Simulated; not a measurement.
C in space group P4_12_12 (No. 92; C on 4a, C on 8b) at seven volumes, PBE (plane waves, PAW), shape and atoms relaxed at each. One row is withheld.

```tsv
V (Å³/atom)	P (GPa)	gap on the k-mesh (eV)
5.131	?	?
5.300	27.53	5.07
5.469	12.76	5.04
5.639	0.00	4.98
5.808	-11.03	4.86
5.977	-20.55	4.74
6.146	-28.74	4.62
```

Problem. Fit the shown pressures and predict the withheld one.

Solution. Third-order Birch–Murnaghan: P = (3/2)B₀(x^(7/2) − x^(5/2))[1 + (3/4)(B′ − 4)(x − 1)] with x = (V₀/V)^(2/3). Least squares on the six rows gives V₀ = 5.639 Å³/atom, B₀ = 394.3 GPa, B′ = 3.87. At V = 5.131, x = 1.0650 and P = 44.68 GPa. The run itself gave 44.62 GPa.

Problem. Do the same for the gap.

Solution. A parabola in y = ln(V/V₀) gives E_g = 4.97 + (-2.8)y + (-16)y² eV; at y = -0.0944 that is 5.08 eV. The run gave 5.10 eV.

The start of the workflow was typed in or built on a structure type; neither database checked (COD, Materials Project) lists it. It is not the phase usual at ambient conditions (space group No. 194, 227). The cell was relaxed with PBE under the symmetry of its start; whether a distortion lowers the energy is not shown. The volume moved by 26 % from the start of the relaxation.

Potentials: the later of the program's two PAW sets.
